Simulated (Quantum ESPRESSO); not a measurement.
Field gradients of Ba2H3I from PBE PAW (JTH datasets; density from pw.x of a modified build of Quantum ESPRESSO, gradients reconstructed from it by a script). The input of pw.x:

```
&CONTROL
  calculation = 'scf'
  prefix = 'x'
  pseudo_dir = './pseudo'
  outdir = './out'
  tprnfor = .true.
/
&SYSTEM
  ibrav = 0
  nat = 6
  ntyp = 3
  ecutwfc = 60
  ecutrho = 240
  occupations = 'fixed'
  nbnd = 19
/
&ELECTRONS
  conv_thr = 1e-11
/
ATOMIC_SPECIES
Ba 137.327 Ba.GGA_PBE-JTH.UPF
H 1.008 H.GGA_PBE-JTH.UPF
I 126.904 I.GGA_PBE-JTH.UPF
CELL_PARAMETERS angstrom
    4.581764156688     0.000000000000     0.000000000000
   -2.290882078344     3.967924153841     0.000000000000
    0.000000000000     0.000000000000     7.957159000000
ATOMIC_POSITIONS crystal
Ba     0.666667000000     0.333333000000     0.685539271400
Ba     0.333333666667     0.666666333333     0.314460728600
H      0.666667000000     0.333333000000     0.354666467600
H      0.333333666667     0.666666333333     0.645333532400
H      0.000000333333    -0.000000333333     0.500000000000
I      0.000000333333    -0.000000333333     0.000000000000
K_POINTS automatic
6 6 3 0 0 0
```
The cell was made here from a computed Materials Project entry: strained by -2 % along the unique axis and by +1 % across it, atoms relaxed (PBE without dispersion, pw.x of Quantum ESPRESSO, symmetry kept). The parent is Ba2H3I in P-3m1; whether this form has been observed was not checked. Stability against distortions was not tested.

Vzz is the sum of three terms, each taken along its main axis: the smooth valence density, the ions (nucleus and frozen core) with the augmentation charges of all other spheres, and the all-electron minus smooth density in the atom's own sphere. The split hangs on the datasets.  Cores are frozen. Ba, I had no test against all-electron runs. Spin–orbit coupling is left out, a limit on Ba, I.

| site | smooth valence density | ions and other spheres | own sphere | Vzz (a.u.) |
|---|---|---|---|---|
| Ba (atoms 1, 2) | 0.011 | -0.004 | ___ | ___ |
| I (atom 6) | -0.069 | 0.074 | ___ | ___ |

Task: Some entries are withheld; supply them.

Result: 
- Ba (atoms 1, 2), own sphere: 0.507
- Ba (atoms 1, 2), Vzz (a.u.): 0.514
- I (atom 6), own sphere: 0.498
- I (atom 6), Vzz (a.u.): 0.503
